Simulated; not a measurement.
Crystals of one structure type (rock salt), relaxed and computed with an electronic-structure code at the PBEsol level (PAW).

```csv
crystal,a (Å),ΔH_f (eV/atom),spin order and moments (μB),"highest Γ mode, no LO–TO term (cm⁻¹)",B₀ by P(V) fit (GPa)
BW,4.436,-0.17,not spin-polarised,596,321
CoW,(withheld),(withheld),moments vanished,(withheld),(withheld)
MoW,5.180,1.36,not spin-polarised,187,219
AgW,5.267,2.04,not spin-polarised,151,173
PtW,5.202,0.92,not spin-polarised,97,243
```

**Question.** What belongs in the gaps?

**Answer.** 
- CoW, a (Å): 4.820
- CoW, ΔH_f (eV/atom): 0.85
- CoW, highest Γ mode, no LO–TO term (cm⁻¹): 168
- CoW, B₀ by P(V) fit (GPa): 256

Typed or built starts, not in the databases checked: BW, rock salt; CoW, rock salt; MoW, rock salt; AgW, rock salt; PtW, rock salt. Began spin-polarised and lost the moments: CoW, rock salt. Unstable at this level: CoW, rock salt; MoW, rock salt; AgW, rock salt. All cells were relaxed under the symmetry of their starts (and spin orders); stability against distortions was not tested throughout. Rows with no word on spin ran without spin polarisation. Spin–orbit coupling is left out wherever it is not named.

Potentials: the earlier of the program's two PAW sets. The files were generated under PBE; for other functionals the program regenerates the frozen cores, and for LDA and PBEsol the local potential too.

Formation energies count from the lowest solids of the elements computed at the same level, not from gases.
